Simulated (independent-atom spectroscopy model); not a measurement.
# Ion backscattering of SrMnP₂O₈

Material: SrMnP₂O₈, density 3.383 g/cm³ (from a DFT-relaxed cell). Simulated ion backscattering from a thin film (Rutherford cross sections with L'Ecuyer screening, mean atomic weights, no energy loss or resonances); ideal resolution, and atoms about as light as the ion give no peak.

Conditions: 1 MeV ⁴He ions, scattering angle 170°.

| energy (keV) | assignment | relative intensity | kinematic factor | cross section (b/sr) |
| --- | --- | --- | --- | --- |
| 362 | O | 31.7 | 0.3625 | 0.296 |
| 597 | P | 30.5 | 0.5970 | 1.14 |
| 748 | Mn | 43.2 | 0.7485 | 3.23 |
| 834 | Sr | 100.0 | 0.8340 | 7.47 |

Problem. How do the shares of the listed intensity compare with the atomic fractions?

Solution. Sr: 48.7 % of the intensity, 8.3 % of the atoms; Mn: 21.0 % of the intensity, 8.3 % of the atoms; O: 15.4 % of the intensity, 66.7 % of the atoms; P: 14.9 % of the intensity, 16.7 % of the atoms. The Rutherford cross section grows roughly as Z².
